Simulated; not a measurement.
A starting guess for C₁₂Be₄O₁₃:

```xyz
58
Lattice="0.0000 10.3848 10.3848 10.3848 0.0000 10.3848 10.3848 10.3848 0.0000" Properties=species:S:1:pos:R:3 pbc="T T T"
O      5.1924     5.1924     5.1924
O     15.5771    15.5771    15.5771
Be     6.1335     6.1335     6.1335
Be     4.2513     4.2513     6.1335
Be     4.2513     6.1335     4.2513
Be     6.1335     4.2513     4.2513
Be    16.5182    16.5182    14.6360
Be    14.6360    14.6360    14.6360
Be    16.5182    14.6360    16.5182
Be    14.6360    16.5182    16.5182
O      5.9843     4.4004     2.6350
O      4.4004     5.9843     2.6350
O      4.4004     4.4004     7.7498
O      5.9843     5.9843     7.7498
O      2.6350     5.9843     4.4004
O      2.6350     4.4004     5.9843
O      7.7498     4.4004     4.4004
O      7.7498     5.9843     5.9843
O      4.4004     2.6350     5.9843
O      5.9843     2.6350     4.4004
O      4.4004     7.7498     4.4004
O      5.9843     7.7498     5.9843
O     14.7852    16.3691    18.1345
O     16.3691    14.7852    18.1345
O     14.7852    14.7852    13.0198
O     16.3691    16.3691    13.0198
O     16.3691    13.0198    16.3691
O     14.7852    13.0198    14.7852
O     14.7852    18.1345    16.3691
O     16.3691    18.1345    14.7852
O     13.0198    14.7852    14.7852
O     13.0198    16.3691    16.3691
O     18.1345    14.7852    16.3691
O     18.1345    16.3691    14.7852
C      5.1924     5.1924     2.0650
C      5.1924     5.1924     8.3198
C      2.0650     5.1924     5.1924
C      8.3198     5.1924     5.1924
C      5.1924     2.0650     5.1924
C      5.1924     8.3198     5.1924
C     15.5771    15.5771    18.7045
C     15.5771    15.5771    12.4498
C     15.5771    12.4498    15.5771
C     15.5771    18.7045    15.5771
C     12.4498    15.5771    15.5771
C     18.7045    15.5771    15.5771
C      5.1924     5.1924     0.6050
C      5.1924     5.1924     9.7798
C      0.6050     5.1924     5.1924
C      9.7798     5.1924     5.1924
C      5.1924     0.6050     5.1924
C      5.1924     9.7798     5.1924
C     15.5771    15.5771    20.1645
C     15.5771    15.5771    10.9898
C     15.5771    10.9898    15.5771
C     15.5771    20.1645    15.5771
C     10.9898    15.5771    15.5771
C     20.1645    15.5771    15.5771
```

What pressure and largest force component does plane-wave PAW PBE+D3(BJ) find here?

0.9 GPa and 1.15 eV/Å.

Cell and atoms are relaxed under the start's symmetry. What changes?

The volume grows by 2.4 % and the energy changes by -11 meV/atom; space group Fm-3m. Structure at the end of this first relaxation, on a 2×2×2 k-mesh:
```xyz
58
Lattice="0.0000 10.4679 10.4679 10.4679 0.0000 10.4679 10.4679 10.4679 0.0000" Properties=species:S:1:pos:R:3 pbc="T T T"
O      5.2340     5.2340     5.2340
O     15.7019    15.7019    15.7019
Be     6.2243     6.2243     6.2243
Be     4.2436     4.2436     6.2243
Be     4.2436     6.2243     4.2436
Be     6.2243     4.2436     4.2436
Be    16.6922    16.6922    14.7115
Be    14.7115    14.7115    14.7115
Be    16.6922    14.7115    16.6922
Be    14.7115    16.6922    16.6922
O      6.0289     4.4390     2.6336
O      4.4390     6.0289     2.6336
O      4.4390     4.4390     7.8343
O      6.0289     6.0289     7.8343
O      2.6336     6.0289     4.4390
O      2.6336     4.4390     6.0289
O      7.8343     4.4390     4.4390
O      7.8343     6.0289     6.0289
O      4.4390     2.6336     6.0289
O      6.0289     2.6336     4.4390
O      4.4390     7.8343     4.4390
O      6.0289     7.8343     6.0289
O     14.9069    16.4968    18.3022
O     16.4968    14.9069    18.3022
O     14.9069    14.9069    13.1015
O     16.4968    16.4968    13.1015
O     16.4968    13.1015    16.4968
O     14.9069    13.1015    14.9069
O     14.9069    18.3022    16.4968
O     16.4968    18.3022    14.9069
O     13.1015    14.9069    14.9069
O     13.1015    16.4968    16.4968
O     18.3022    14.9069    16.4968
O     18.3022    16.4968    14.9069
C      5.2340     5.2340     2.0532
C      5.2340     5.2340     8.4147
C      2.0532     5.2340     5.2340
C      8.4147     5.2340     5.2340
C      5.2340     2.0532     5.2340
C      5.2340     8.4147     5.2340
C     15.7019    15.7019    18.8826
C     15.7019    15.7019    12.5211
C     15.7019    12.5211    15.7019
C     15.7019    18.8826    15.7019
C     12.5211    15.7019    15.7019
C     18.8826    15.7019    15.7019
C      5.2340     5.2340     0.6058
C      5.2340     5.2340     9.8621
C      0.6058     5.2340     5.2340
C      9.8621     5.2340     5.2340
C      5.2340     0.6058     5.2340
C      5.2340     9.8621     5.2340
C     15.7019    15.7019    20.3300
C     15.7019    15.7019    11.0737
C     15.7019    11.0737    15.7019
C     15.7019    20.3300    15.7019
C     11.0737    15.7019    15.7019
C     20.3300    15.7019    15.7019
```

A made-up cell: a hypothetical framework on the MOF-5 net, with Be₄O nodes and acetylenedicarboxylate linkers; neither database checked (COD, Materials Project) lists it. Its standing as an ambient phase is unchecked. The PBE+D3(BJ) relaxation kept the symmetry of its start; whether a distortion lowers the energy is not shown.

Potentials: the later of the program's two PAW sets.
